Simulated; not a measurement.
Si (P6_3/mmc), relaxed with PBE+D3(BJ) (plane waves, PAW): a = b = 3.817 Å, c = 6.312 Å, α = β = 90.00°, γ = 120.00°.

| Property | Value |
|---|---|
| gap (eV) | 0.39 |
| B₀ by P(V) fit (GPa) | 90.0 |
| K_Hill (GPa) | 94.4 |
| G_Hill (GPa) | 62.3 |
| Θ_D (K) | 627 |

Problem. The same phase is relaxed and computed with PBE in the same code. What are the cell and these values now?

Solution. a = 3.852 Å, b = 3.852 Å, c = 6.365 Å, α = 90.00°, β = 90.00°, γ = 120.00°.

- gap (eV): 0.45
- B₀ by P(V) fit (GPa): 88.5
- K_Hill (GPa): 88.8
- G_Hill (GPa): 61.4
- Θ_D (K): 625

Not the usual ambient phase: Si, P6_3/mmc (Si on 4f). All cells were relaxed under the symmetry of their starts (and spin orders); stability against distortions was not tested throughout.

Potentials: the later of the program's two PAW sets.

The program is a plane-wave DFT code.
